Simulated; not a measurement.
The cell whose phonons are given is a generated cell of AlNi: the first start was made by placing the elements on the sites of a structure type, and the end was not matched to a known phase here, so it may be hypothetical. Known forms of AlNi include space group No. 221.

Phonons of a relaxed structure of AlNi by density-functional perturbation theory (low response-accuracy setting, no LO–TO term) at Γ and zone-boundary points with q components 0 or ½ of the primitive reciprocal vectors. Method: PBEsol (plane waves to 420 eV, PAW, scalar-relativistic). Γ-centred k-mesh 16×16×16, Fermi–Dirac smearing 0.05 eV. The values are rounded to 5 cm⁻¹; in metals and narrow-gap cells they move by 10 % and more with mesh and smearing.

```xyz
2
Lattice="1.3494 0.7791 3.8639 -1.3494 0.7791 3.8639 0.0000 -1.5581 3.8639" Properties=species:S:1:pos:R:3 pbc="T T T"
Al     0.0000     0.0000     0.0000
Ni     0.0000     0.0000     5.7958
```

Space group R-3m (No. 166), AFLOW prototype AB_hR2_166_a_b (L1_1, as in CuPt).

Problem. Are there soft modes? Where, and how strong?

Solution. No instability shows at these points (nothing beyond 15i cm⁻¹, the threshold used here). Other wavevectors were not sampled, so this does not prove stability.

Problem. Give the phonon wavenumbers.

Solution. 
```csv
q,wavenumbers (cm⁻¹; i marks imaginary)
Γ,"0 (×3), 200 (×2), 355"
"L (½, 0, 0)","145, 190, 210, 270, 295, 410"
"F (½, ½, 0)","120, 130, 200, 275, 315, 415"
"T (½, ½, ½)","100 (×2), 175 (×2), 220, 340"
```

No spin polarisation in the result. A magnetic state may lie lower.
